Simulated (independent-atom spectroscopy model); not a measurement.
Simulated: angle-resolved photoelectron peak ratio of a uniform film on a substrate, with effective attenuation lengths from TPP-2M inelastic mean free paths (nominal band gaps) corrected for elastic scattering by the single-scattering albedo, Dirac-Hartree-Slater cross sections, magic-angle geometry in the dipole approximation. Angles are from the surface normal. Film Nb₂O₅ (4.55 g/cm³) on SiC (3.21 g/cm³), photon energy 9251.7 eV, peaks Nb 2p3/2 (film) and Si 1s (substrate).

Attenuation lengths: 9.19 nm for the film peak in the film, 9.81 nm for the substrate peak in the film and 11.2 nm in the substrate.

Problem. The model is R = R∞·[1 − exp(−d/(L_f cos θ))]/exp(−d/(L_s cos θ)), with L_f and L_s the lengths of the film and substrate peaks in the film, and R∞ = 0.9492 the ratio of the two bulk signals. How thick is the film?

```tsv
emission angle (°)	film/substrate ratio
0	0.0336
10	0.0341
20	0.0358
30	0.0389
40	0.0440
45	0.0478
50	0.0527
55	0.0592
```

Solution. d = 0.32 nm. At normal emission 1 − exp(−d/L_f) = 0.0342 and exp(−d/L_s) = 0.968, which gives R ≈ 0.0336.
